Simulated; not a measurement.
ZnInGaO4:
Space group R3m, hexagonal axes (No. 160); a = b = 3.315 Å, c = 25.752 Å, α = β = 90.00°, γ = 120.00°

| atom | site | symmetry | x | y | z |
|---|---|---|---|---|---|
| Zn | 3a | 3m | 0.0000 | 0.0000 | 0.7813 |
| In | 3a | 3m | 0.0000 | 0.0000 | 0.9971 |
| Ga | 3a | 3m | 0.0000 | 0.0000 | 0.2129 |
| O | 3a | 3m | 0.0000 | 0.0000 | 0.7049 |
| O | 3a | 3m | 0.0000 | 0.0000 | 0.2888 |
| O | 3a | 3m | 0.0000 | 0.0000 | 0.8788 |
| O | 3a | 3m | 0.0000 | 0.0000 | 0.1363 |
(The calculation used a cell of 7 atoms; values per cell refer to that cell.)

Relaxed with PBEsol (plane waves, PAW). Indices refer to the conventional cell of R3m, a = b = 3.315 Å, c = 25.752 Å, α = β = 90.00°, γ = 120.00°.

Question: Simulate the powder diffraction pattern (Cu Kα, λ = 1.54184 Å; lines above 1 %) up to 2θ = 90°.

Answer: Simulated powder pattern, Cu Kα, λ = 1.54184 Å (kinematic, ideal powder, no thermal factors, no anomalous dispersion; the 30 strongest lines at most, above 1 %, up to 2θ = 90°):

```json
[
 {"2θ (°)": "10.31", "d (Å)": "8.584", "I/Imax (%)": "13", "hkl": "(0003)"},
 {"2θ (°)": "20.69", "d (Å)": "4.292", "I/Imax (%)": "21", "hkl": "(0006)"},
 {"2θ (°)": "31.26", "d (Å)": "2.861", "I/Imax (%)": "66", "hkl": "(0009)"},
 {"2θ (°)": "31.35", "d (Å)": "2.853", "I/Imax (%)": "87", "hkl": "(1 0 -1 1)"},
 {"2θ (°)": "31.94", "d (Å)": "2.802", "I/Imax (%)": "6.6", "hkl": "(0 1 -1 2)"},
 {"2θ (°)": "34.20", "d (Å)": "2.622", "I/Imax (%)": "100", "hkl": "(1 0 -1 4)"},
 {"2θ (°)": "35.81", "d (Å)": "2.508", "I/Imax (%)": "85", "hkl": "(0 1 -1 5)"},
 {"2θ (°)": "39.83", "d (Å)": "2.263", "I/Imax (%)": "1.4", "hkl": "(1 0 -1 7)"},
 {"2θ (°)": "42.11", "d (Å)": "2.146", "I/Imax (%)": "1.9", "hkl": "(0 0 0 12)"},
 {"2θ (°)": "42.18", "d (Å)": "2.143", "I/Imax (%)": "16", "hkl": "(0 1 -1 8)"},
 {"2θ (°)": "47.42", "d (Å)": "1.917", "I/Imax (%)": "48", "hkl": "(1 0 -1 10)"},
 {"2θ (°)": "53.36", "d (Å)": "1.717", "I/Imax (%)": "3.7", "hkl": "(0 0 0 15)"},
 {"2θ (°)": "55.43", "d (Å)": "1.658", "I/Imax (%)": "64", "hkl": "(1 1 -2 0)"},
 {"2θ (°)": "56.43", "d (Å)": "1.630", "I/Imax (%)": "16", "hkl": "(1 0 -1 13)"},
 {"2θ (°)": "56.55", "d (Å)": "1.627", "I/Imax (%)": "1.0", "hkl": "(1 1 -2 3)"},
 {"2θ (°)": "59.70", "d (Å)": "1.549", "I/Imax (%)": "42", "hkl": "(0 1 -1 14)"},
 {"2θ (°)": "59.81", "d (Å)": "1.546", "I/Imax (%)": "6.5", "hkl": "(1 1 -2 6)"},
 {"2θ (°)": "65.03", "d (Å)": "1.434", "I/Imax (%)": "46", "hkl": "(1 1 -2 9)"},
 {"2θ (°)": "65.08", "d (Å)": "1.433", "I/Imax (%)": "9.6", "hkl": "(0 2 -2 1)"},
 {"2θ (°)": "65.21", "d (Å)": "1.431", "I/Imax (%)": "6.1", "hkl": "(0 0 0 18)"},
 {"2θ (°)": "66.77", "d (Å)": "1.401", "I/Imax (%)": "14", "hkl": "(0 2 -2 4)"},
 {"2θ (°)": "67.77", "d (Å)": "1.383", "I/Imax (%)": "14", "hkl": "(2 0 -2 5)"},
 {"2θ (°)": "70.26", "d (Å)": "1.340", "I/Imax (%)": "1.7", "hkl": "(0 1 -1 17)"},
 {"2θ (°)": "71.98", "d (Å)": "1.312", "I/Imax (%)": "1.4", "hkl": "(1 1 -2 12)"},
 {"2θ (°)": "72.03", "d (Å)": "1.311", "I/Imax (%)": "3.0", "hkl": "(2 0 -2 8)"},
 {"2θ (°)": "75.88", "d (Å)": "1.254", "I/Imax (%)": "11", "hkl": "(0 2 -2 10)"},
 {"2θ (°)": "77.95", "d (Å)": "1.226", "I/Imax (%)": "9.3", "hkl": "(1 0 -1 19)"},
 {"2θ (°)": "80.55", "d (Å)": "1.192", "I/Imax (%)": "6.5", "hkl": "(1 1 -2 15)"},
 {"2θ (°)": "83.09", "d (Å)": "1.162", "I/Imax (%)": "5.2", "hkl": "(0 2 -2 13)"},
 {"2θ (°)": "85.88", "d (Å)": "1.132", "I/Imax (%)": "14", "hkl": "(2 0 -2 14)"}
]
```

The PBEsol relaxation kept the symmetry of its start.

Potentials: the earlier of the program's two PAW sets. The files were generated under PBE; for other functionals the program regenerates the frozen cores, and for LDA and PBEsol the local potential too.
